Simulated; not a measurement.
A starting guess for FeSi:

```xyz
8
Lattice="4.5507 0.0000 0.0000 0.0000 4.5507 0.0000 0.0000 0.0000 4.5507" Properties=species:S:1:pos:R:3 pbc="T T T"
Fe     0.6213     0.6213     0.6213
Fe     1.6541     3.9294     2.8966
Fe     2.8966     1.6541     3.9294
Fe     3.9294     2.8966     1.6541
Si     3.8335     3.8335     3.8335
Si     2.9925     0.7172     1.5582
Si     1.5582     2.9925     0.7172
Si     0.7172     1.5582     2.9925
```

Spin-polarised; directions of the starting spins, atom by atom: ↑ ↑ ↑ ↑ 0 0 0 0.

### Question
What pressure and largest force component does r²SCAN (plane waves, PAW) find here?

### Answer
-14.0 GPa and 0.11 eV/Å.

### Question
Cell and atoms are relaxed under the start's symmetry. What changes?

### Answer
The volume shrinks by 7.6 % and the energy changes by -45 meV/atom; space group P2_13. Structure at the end of this first relaxation, on a coarse k-mesh:
```xyz
8
Lattice="4.4316 0.0000 0.0000 0.0000 4.4316 0.0000 0.0000 0.0000 4.4316" Properties=species:S:1:pos:R:3 pbc="T T T"
Fe     0.6165     0.6165     0.6165
Fe     1.5994     3.8152     2.8323
Fe     2.8323     1.5994     3.8152
Fe     3.8152     2.8323     1.5994
Si     3.7447     3.7447     3.7447
Si     2.9027     0.6869     1.5289
Si     1.5289     2.9027     0.6869
Si     0.6869     1.5289     2.9027
```

Symmetry was held in the r²SCAN relaxation. The runs shown start from the spins given; the last run of the workflow is ferromagnetic, chosen from 5 collinear starts compared on coarse meshes (ties went to the first, and starts can fall back to one state), not a proven ground state. Real FeSi is a narrow-gap semiconductor without magnetic order, so the ferromagnetic moments (about 1.2 μB per Fe after the relaxation) are a miss of r²SCAN, and the relaxed volume belongs to that magnetic state.

Potentials: the later of the program's two PAW sets.
